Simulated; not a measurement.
Crystals of one structure type (rock salt), relaxed and computed with plane-wave PAW r²SCAN.

```csv
crystal,a (Å),ΔH_f (eV/atom),B₀ by P(V) fit (GPa),"spin order, net moment (μB/atom)"
CoMo,…,…,…,…
GeMo,5.112,0.48,169,not spin-polarised
MoRu,5.071,0.90,230,not spin-polarised
MoPd,5.182,1.17,184,not spin-polarised
TeMo,5.549,0.93,118,not spin-polarised
TaMo,5.311,1.07,177,not spin-polarised
MoW,5.212,1.40,209,not spin-polarised
MoPt,5.217,0.73,213,not spin-polarised
```

Problem. Fill in the missing entries.

Solution. 
- CoMo, a (Å): 4.821
- CoMo, ΔH_f (eV/atom): 0.95
- CoMo, B₀ by P(V) fit (GPa): 225
- CoMo, spin order, net moment (μB/atom): ferromagnetic; net 0.17

Spin orders computed, not proven ground states: CoMo, rock salt ferromagnetic. Constructed cells (a structure type filled with these elements, in neither database checked): GeMo, rock salt. Typed or built starts, not in the databases checked: CoMo, rock salt; MoRu, rock salt; MoPd, rock salt; TeMo, rock salt; TaMo, rock salt; MoW, rock salt; MoPt, rock salt. Unstable at this level: GeMo, rock salt; MoRu, rock salt; MoPd, rock salt; TeMo, rock salt; TaMo, rock salt; MoW, rock salt. All cells were relaxed under the symmetry of their starts (and spin orders); stability against distortions was not tested throughout. Rows with no word on spin ran without spin polarisation. Spin–orbit coupling is left out wherever it is not named.

Potentials: the later of the program's two PAW sets.

Formation energies count from the lowest solids of the elements computed at the same level, not from gases.
